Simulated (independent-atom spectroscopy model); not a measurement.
X-ray reflectivity of ZrN / AlAs / WO₃ / Si

Simulated: specular X-ray reflectivity by Parratt recursion with Névot-Croce roughness and Henke factors; no beam divergence or background; θ is the grazing angle of incidence, not 2θ. Photon energy 8047.8 eV; layers from the top.

```
layer  density (g/cm³)  thickness (nm)  roughness of its top (nm)
  ZrN             6.79             2.6                       0.45
 AlAs             3.59            12.5                       0.13
  WO₃             7.04            42.5                       0.39
   Si             2.33       substrate                       0.48
```

```csv
θ (°),log₁₀ R
0.07,-0.01
0.09,-0.01
0.11,-0.02
0.13,-0.02
0.15,-0.02
0.17,-0.03
0.19,-0.03
0.21,-0.04
0.23,-0.05
0.25,-0.07
0.27,-0.10
0.29,-0.18
0.31,-0.52
0.33,-0.54
0.35,-0.43
0.37,-0.54
0.39,-0.73
0.41,-0.91
0.43,-0.98
0.45,-1.71
0.47,-1.48
0.49,-1.98
0.51,-2.07
0.53,-1.60
0.55,-1.93
0.57,-1.68
0.59,-1.42
0.61,-1.62
0.63,-1.80
0.65,-1.58
0.67,-1.66
0.69,-2.10
0.71,-2.10
0.73,-1.99
0.75,-2.42
0.77,-2.74
0.79,-2.27
0.81,-2.37
0.83,-2.68
0.85,-2.27
```

The reflectivity stays below one half from 0.31° on. Away from its ends the grid shows 8 minima deeper than 0.02 in log₁₀ R, and log₁₀ R is -2.3 at 0.85°. Above the critical angle this step would barely resolve the fastest fringes.
